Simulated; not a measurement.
TaSiAs: course of a relaxation

These are results of DFT PBEsol, scalar-relativistic, plane waves, PAW, not measurements. Settings: 420 eV cutoff, 10×10×6 k-mesh, Gaussian smearing of 0.10 eV, no spin polarisation.

What was changed: equal strain along all axes, cell held, atoms relaxed: -4.0 %.

Spin–orbit coupling is left out, which can shift energies with elements as heavy as these.

Command:

```bash
dft run input.yaml --threads 1 --pin off --max-ram 2560MiB --backend cpu --events-out ev --progress --plain --runs-dir out
```

Input:

```yaml
crystal:
  lattice:
    - [3.3386758638, 0.0, 0.0]
    - [0.0, 3.3386758638, 0.0]
    - [0.0, 0.0, 7.5286674205]
  atoms:
    - { symbol: Ta, position: [0.5, 0.0, 0.2554360287] }
    - { symbol: Ta, position: [0.0, 0.5, 0.7445639713] }
    - { symbol: Si, position: [0.0, 0.0, 0.0] }
    - { symbol: Si, position: [0.5, 0.5, 0.0] }
    - { symbol: As, position: [0.5, 0.0, 0.6095026016] }
    - { symbol: As, position: [0.0, 0.5, 0.3904973984] }
basis:
  ecutwfc: 420
kpoints:
  mp_grid: { grid: [10, 10, 6] }
hamiltonian:
  xc: pbesol
scf:
  occupations: { method: gaussian, width: 0.1 }
output:
  forces: true
  stress: true
  eigenvalues: true
relax:
  adjacent_minimum: "off"
  f_tol: 0.008
  max_steps: 40
```

F is the free energy.

Steps:

```
step F − F(1) (eV) largest force component (eV/Å)
   1         0.0000                           0.139
   2        -0.0002                           0.126
   3        -0.0016                           0.005
   4        -0.0016                           0.004
```

Relaxed structure:

```xyz
6
Lattice="3.3387 0.0000 0.0000 0.0000 3.3387 0.0000 0.0000 0.0000 7.5287" Properties=species:S:1:pos:R:3 pbc="T T T"
Ta    1.6693    0.0000    1.9269
Ta    0.0000    1.6693    5.6018
Si    0.0000    0.0000    0.0000
Si    1.6693    1.6693    0.0000
As    1.6693    0.0000    4.5801
As    0.0000    1.6693    2.9486
```

Symmetry: P4/nmm, No. 129, tetragonal system. Conventional cell: a = 3.339 Å, b = 3.339 Å, c = 7.529 Å, α = 90.00°, β = 90.00°, γ = 90.00°. Ta (site symmetry 4mm) is surrounded by 4 Si at 2.55 Å and 5 As at 2.57 to 2.65 Å. Around Si (site symmetry -4m2) lie 4 Si at 2.36 Å and 4 Ta at 2.55 Å. Around As (site symmetry 4mm) lie 5 Ta at 2.57 to 2.65 Å and 4 As at 2.87 Å.

The run converged. The run took 46 s on 1 thread of Arm Neoverse V2, on a shared host, peak memory 0.5 GiB.